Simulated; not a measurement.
## Is this Al3TeO4 stable against decomposition?

These are results of DFT PBE, scalar-relativistic, plane waves, PAW, not measurements. All cells share a 420 eV cutoff and Γ-centred k meshes spaced at most about 0.3 Å⁻¹ (about 0.25 or finer for metals, 2π included). No spin polarisation.

Energies over the elements count from the elements' standard structures at the same level (O₂ as a molecule), with no fitted energy shifts.

Temperature and zero-point effects are left out. Weakly bound directions are ill-defined at this level, which has no dispersion term (Al2Te5 C2/m). These runs have no spin–orbit coupling, which can matter for Te. In Al3TeO4 Pm-3m an odd number of electrons in the primitive cell allows no gap without spin; a larger cell or a magnetic state could open one. The reference form of Te is held partly by dispersion forces, which this level lacks.

The competitors are the elements and 13 reference phases of this chemical system (from databases or known types, among them Al11O18, Al2O, Al2O3, Al2Te, Al2Te3, Al2Te5, Al7Te10, AlO2), relaxed at the same level; some compounds that the Crystallography Open Database lists (AlO) aren't among them, so the margin is a lower bound.

The candidate was reached from: random cell.

```xyz
8
Lattice="4.8658 0.0000 0.0000 0.0000 4.8658 0.0000 0.0000 0.0000 4.8658" Properties=species:S:1:pos:R:3 pbc="T T T"
Al    2.4329    0.0000    0.0000
Al    0.0000    2.4329    0.0000
Al    0.0000    0.0000    2.4329
Te    0.0000    0.0000    0.0000
O     0.0000    2.4329    2.4329
O     2.4329    0.0000    2.4329
O     2.4329    2.4329    0.0000
O     2.4329    2.4329    2.4329
```

The lowest competing mixture at this composition:

```tsv
phase	space group	source	share of atoms	ΔE_f (eV/atom)
Te	-	element	0.0208	0.000
Al2O3	R-3c (No. 167)	Materials Project	0.8333	-2.978
Al2Te5	C2/m (No. 12)	Materials Project	0.1458	-0.331
```

Task: What are the hull's energy here, the candidate's formation energy and its margin?

Result: The hull lies at -2.530 eV/atom, the weighted sum of the last column. The candidate has 0.214 eV/atom, which is at least 2.74 eV/atom above it. The candidate matches no cell in the subsets of the Crystallography Open Database and the Materials Project at hand. The margin is far too high for a likely synthesis.
